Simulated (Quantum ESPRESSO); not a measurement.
```
CELL_PARAMETERS angstrom
      3.57983     0.00000     0.00000
     -1.78992     3.10023     0.00000
      0.00000     0.00000    18.10000
ATOMIC_POSITIONS crystal
  S  0.33333 0.66667 0.87309
  S  0.66667 0.33333 0.12691
  Ga 0.00000 0.00000 0.93281
  Ga 0.00000 0.00000 0.06719
```

The layer was cut from Materials Project entry mp-9889 and relaxed with PBEsol in a cell 18.1 Å high, with the Coulomb interaction truncated along z.

**Question.** What does PBE (stringent potentials; Quantum ESPRESSO, PseudoDojo norm-conserving, 114 Ry, scalar-relativistic) give for the electronic structure near the Fermi level?

**Answer.** The PBE gap is indirect, 2.57 eV, from 69 % of the way from K to Γ to Γ; the smallest direct gap is 2.68 eV. Another valence extremum on the path lies within 0.02 eV, too close to call. The valence-band maximum lies 6.19 eV below the vacuum level. Spin-orbit splittings are left out.

This is a model layer cut from the bulk structure; whether it is stable on its own was not checked.
